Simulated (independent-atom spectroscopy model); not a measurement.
# X-ray reflectivity of Ga₂O₃ / SiO₂

Calculated: specular X-ray reflectivity by Parratt recursion with Névot-Croce roughness and Henke factors; no beam divergence or background; θ is the grazing angle of incidence, not 2θ. Photon energy 8047.8 eV; layers from the top.

| layer | density (g/cm³) | thickness (nm) | roughness of its top (nm) |
| --- | --- | --- | --- |
| Ga₂O₃ | 5.81 | 10.4 | 0.67 |
| SiO₂ | 2.2 | substrate | 0.18 |

(θ (°), log₁₀ R): (0.100, -0.01), (0.150, -0.01), (0.200, -0.02), (0.250, -0.08), (0.300, -0.20), (0.350, -0.40), (0.400, -0.74), (0.450, -1.27), (0.500, -2.11), (0.550, -2.84), (0.600, -2.27), (0.650, -2.09), (0.700, -2.12), (0.750, -2.30), (0.800, -2.62), (0.850, -3.18), (0.900, -4.35), (0.950, -3.80), (1.000, -3.29), (1.050, -3.13), (1.100, -3.14), (1.150, -3.28), (1.200, -3.57), (1.250, -4.07), (1.300, -5.27), (1.350, -4.76), (1.400, -4.16), (1.450, -3.95), (1.500, -3.91), (1.550, -4.01), (1.600, -4.22), (1.650, -4.58), (1.700, -5.09), (1.750, -5.18), (1.800, -4.83), (1.850, -4.63), (1.900, -4.56), (1.950, -4.61), (2.000, -4.74), (2.050, -4.96), (2.100, -5.20), (2.150, -5.32), (2.200, -5.25), (2.250, -5.15), (2.300, -5.09), (2.350, -5.11), (2.400, -5.18), (2.450, -5.30), (2.500, -5.43), (2.550, -5.52), (2.600, -5.54), (2.650, -5.53), (2.700, -5.51), (2.750, -5.52), (2.800, -5.57), (2.850, -5.63), (2.900, -5.71), (2.950, -5.77), (3.000, -5.81), (3.050, -5.83)

The reflectivity stays below one half from 0.35° on. Away from its ends the grid shows 6 minima deeper than 0.02 in log₁₀ R, and log₁₀ R is -5.8 at 3.05°.
